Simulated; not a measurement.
Input file of a DFT run on Ac2Te with the program:

```yaml
crystal:
  lattice:
    - [4.2254161281, 0.0, 0.0]
    - [-2.1127080641, 3.6593177085, 0.0]
    - [0.0, 0.0, 7.605507566]
  atoms:
    - { symbol: Ac, position: [0.3333333333, 0.6666666667, 0.2890672621] }
    - { symbol: Ac, position: [0.6666666667, 0.3333333333, 0.7109327379] }
    - { symbol: Te, position: [0.0, 0.0, 0.0] }
basis:
  ecutwfc: 600
  ecutrho_ratio: 5
kpoints:
  mp_grid: { grid: [8, 8, 4] }
hamiltonian:
  xc: pbesol
scf:
  occupations: { method: gaussian, width: 0.05 }
output:
  forces: true
  stress: true
  eigenvalues: true
relax:
  f_tol: 0.01
  max_steps: 40
  cell: { stress_tol: 0.1, fix: [volume] }
```

Launched as:
```sh
dft run input.yaml --threads 4 --pin off --max-ram 4096MiB --backend cpu --events-out ev --progress --plain --runs-dir out
```

This is a trial structure made by placing the elements on a prototype's sites, so it needn't be the stable form.

What will the run give?

Energy lowered by 0.5 meV/atom, pressure 1.5 GPa, gap on the mesh zero (metallic) (PBEsol, scalar-relativistic).

Output, machine lines left out:

```
Pseudopotentials: kind: paw
Pseudopotential: Ac, paw, valence charge 21, recommended cutoff 590 eV (normal), Ac.paw
Pseudopotential: Te, paw, valence charge 16, recommended cutoff 420 eV (normal), Te.paw
Crystal: 3 atoms, lattice volume = 117.597 Å³
Basis set: ecut = 600 eV, 3949 PW (Γ), exchange–correlation on 80×80×144 points (8 copies of the dense FFT grid, shifted against one another)
Bands: 35, of which v1, the nominal top of the filled ones, is band 29 counted from 1 (28 counted from 0)
Symmetry: 12 space group operations
Space group: P-3m1 (ITA 164), of the structure as read, at distance tolerance 4.9e-5 Å
k-points: 35 of 256
Initial density: superposition of atomic densities (chi_scale 0.1, normalization cell, long waves kept (reshape's long-wave potential 0.13 eV rms))
Initial wavefunctions: pseudopotential atomic-orbital guess
Functional: x = pbesol(κ = 0.804, μ = 0.12346), c = pbesol(β = 0.046)
```

```
SCF iter   1: F=—  HF=-38625.730939 eV  |F-HF|=—  |Δ(HF+E_count)|=         —  Δρ=6.32e-2  dr2=3.67e1
SCF iter   2: F=—  HF=-38622.183388 eV  |F-HF|=—  |Δ(HF+E_count)|=    3.55e0  Δρ=2.76e-2  dr2=7.26e0
SCF iter   3: F=—  HF=-38621.083896 eV  |F-HF|=—  |Δ(HF+E_count)|=    1.10e0  Δρ=1.18e-2  dr2=1.67e0
SCF iter   4: F=—  HF=-38620.778061 eV  |F-HF|=—  |Δ(HF+E_count)|=   3.06e-1  Δρ=4.93e-3  dr2=2.03e-1
SCF iter   5: F=—  HF=-38620.737584 eV  |F-HF|=—  |Δ(HF+E_count)|=   4.05e-2  Δρ=1.83e-3  dr2=1.46e-2
SCF iter   6: F=—  HF=-38620.734430 eV  |F-HF|=—  |Δ(HF+E_count)|=   3.15e-3  Δρ=4.35e-4  dr2=5.27e-4
SCF iter   7: F=—  HF=-38620.734342 eV  |F-HF|=—  |Δ(HF+E_count)|=   8.79e-5  Δρ=1.33e-4  dr2=6.42e-5
SCF iter   8: F=—  HF=-38620.734338 eV  |F-HF|=—  |Δ(HF+E_count)|=   4.32e-6  Δρ=3.28e-5  dr2=2.32e-6
SCF iter   9: F=—  HF=-38620.734338 eV  |F-HF|=—  |Δ(HF+E_count)|=   2.92e-7  Δρ=1.06e-5  dr2=5.93e-7
SCF iter  10: F=-38620.734337 eV  HF=-38620.734337 eV  |F-HF|=3.06e-8  |Δ(HF+E_count)|=   1.28e-7  Δρ=4.00e-6  dr2=4.23e-8
...
SCF 1 converged in 10 iterations: F = -38620.734337 eV  dr2 = 4.23e-8
SCF 2 converged in 5 iterations: F = -38620.735704 eV  dr2 = 6.61e-8
...
SCF iter   3: F=—  HF=-38620.735703 eV  |F-HF|=—  |Δ(HF+E_count)|=   1.09e-6  Δρ=1.21e-6  dr2=3.37e-9
SCF iter   4: F=—  HF=-38620.735703 eV  |F-HF|=—  |Δ(HF+E_count)|=   5.46e-9  Δρ=1.53e-6  dr2=1.99e-10
SCF iter   5: F=-38620.735703 eV  HF=-38620.735703 eV  |F-HF|=5.82e-11  |Δ(HF+E_count)|=   7.21e-9  Δρ=1.45e-7  dr2=1.65e-11
SCF 3 converged in 5 iterations: F = -38620.735703 eV  dr2 = 1.65e-11
```

```
SCF converged after 5 iterations
Free energy (F): -38620.735703 eV
E sigma→0 (E₀):  -38620.734187 eV
Entropy (-TS):   -0.003034 eV (-1.011 meV/atom)
Fermi energy:    12.399624 eV
--- Forces (eV/Å), atoms counted from 1 ---
  atom   1  Ac     0.00000000     0.00000000    -0.00388231
  atom   2  Ac     0.00000000     0.00000000     0.00388231
  atom   3  Te     0.00000000     0.00000000     0.00000000
--- Stress (GPa, compression-positive) ---
        1.464132       0.000000       0.000000
        0.000000       1.464132       0.000000
        0.000000       0.000000       1.577663
  P = ⅓ Tr σ = 1.5020 GPa (15.020 kbar)
--- Band table (eV; the first three rows and the last of 35) ---
  k-point 0: bands = ["-62.3567", "-62.3567", "-62.3566", "-62.3566", "-62.3525", "-62.3525", "-62.3524", "-62.3524", "-62.3484", "-62.3483", "-24.6234", "-24.6234", "-24.6136", "-24.5959", "-24.5959", "-23.2360", "-23.1919", "-3.6420", "-2.7519", "-2.6774", "-2.6774", "-2.5856", "-2.5856", "0.8542", "8.0701", "10.0060", "10.2983", "10.2983", "12.3650", "12.9011", "13.6148", "13.6148", "14.1131", "14.1131", "14.5953"]
  k-point 1: bands = ["-62.3567", "-62.3567", "-62.3566", "-62.3566", "-62.3525", "-62.3525", "-62.3524", "-62.3524", "-62.3484", "-62.3483", "-24.6234", "-24.6234", "-24.6136", "-24.5959", "-24.5959", "-23.2349", "-23.1931", "-3.5377", "-2.9078", "-2.6790", "-2.6790", "-2.5839", "-2.5839", "0.9534", "7.7518", "10.2652", "10.2652", "10.4282", "12.1239", "13.4468", "13.5449", "13.5449", "14.2980", "14.2980", "14.8868"]
  k-point 2: bands = ["-62.3567", "-62.3567", "-62.3566", "-62.3566", "-62.3525", "-62.3525", "-62.3524", "-62.3524", "-62.3484", "-62.3483", "-24.6234", "-24.6234", "-24.6136", "-24.5959", "-24.5959", "-23.2337", "-23.1943", "-3.3180", "-3.1767", "-2.6806", "-2.6806", "-2.5823", "-2.5823", "1.0517", "7.4988", "10.2336", "10.2336", "10.8087", "11.9986", "13.4596", "13.4596", "14.2480", "14.3012", "14.8441", "14.8441"]
  k-point 34: bands = ["-62.3566", "-62.3566", "-62.3566", "-62.3566", "-62.3525", "-62.3525", "-62.3525", "-62.3524", "-62.3483", "-62.3483", "-24.6263", "-24.6249", "-24.6122", "-24.5952", "-24.5945", "-23.1797", "-23.1758", "-3.3357", "-3.3095", "-3.1357", "-3.0792", "-2.8049", "-2.7784", "1.2757", "8.1783", "8.7015", "8.9289", "12.0189", "12.3936", "12.7518", "13.8279", "14.5694", "14.5771", "15.2595", "15.5256"]
--- Relaxed structure (2 steps of the walk, 2 accepted, 1 SCFs on fresh bases) ---
  F+E_penalty+E_count = -38620.73570336 eV   max|allowed force component| = 3.882e-3 eV/Å   (the final SCF, on the basis selected at the relaxed cell)
  cell:  # Å, volume = 117.5974 Å³
    - [4.21865, 0.00000, 0.00000]
    - [-2.10932, 3.65346, 0.00000]
    - [0.00000, 0.00000, 7.62993]
  atoms:
    - { symbol: Ac, position: [0.33333, 0.66667, 0.29090] }
    - { symbol: Ac, position: [0.66667, 0.33333, 0.70910] }
    - { symbol: Te, position: [0.00000, 0.00000, 0.00000] }
```

It ran for 13 s on 4 threads of Arm Neoverse V1 (shared host), peak memory 0.82 GiB.

No spin–orbit coupling, a notable omission for heavy elements.
